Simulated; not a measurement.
The relaxed structure here is a generated cell of Ge: the first start was made by placing the elements on the sites of a structure type, and the end was not matched to a known phase here, so it may be hypothetical. Known forms of Ge include space group No. 227.

A relaxed structure of Ge. Space group P6/mmm (No. 191), AFLOW prototype A_hP1_191_a (A_f, as in Sn). Level of theory: PBEsol (plane waves to 420 eV, PAW, scalar-relativistic).

```cif
data_Ge
_chemical_formula_sum 'Ge1'
_space_group_name_H-M_alt 'P 1'
_space_group_IT_number 1
_cell_length_a 2.83789
_cell_length_b 2.83789
_cell_length_c 2.63644
_cell_angle_alpha 90.000
_cell_angle_beta 90.000
_cell_angle_gamma 120.000
loop_
_space_group_symop_operation_xyz
  'x, y, z'
loop_
_atom_site_label
_atom_site_type_symbol
_atom_site_fract_x
_atom_site_fract_y
_atom_site_fract_z
_atom_site_occupancy
Ge1 Ge 0.00000 0.00000 0.00000 1
```

| Item | Value |
|---|---|
| Volume per atom | 18.39 Å³ |
| Band gap | zero (metallic) |
| Density of states at the Fermi level | about 0.45 states/eV/atom (0.05 eV Fermi–Dirac broadening, 19×19×18 k-mesh) |
| Shortest distances | Ge–Ge 2.64 Å |
| k-mesh | 19×19×18 |

No spin polarisation in the result.

The run could not lose the symmetry of its start: the end is stationary, and may be a saddle point rather than a minimum.

It was reached from a disturbed copy of a P6₃/mmc (No. 194) cell (AFLOW prototype A_hP4_194_ac (A3', as in La)), against which it lies -0.10 eV/atom.
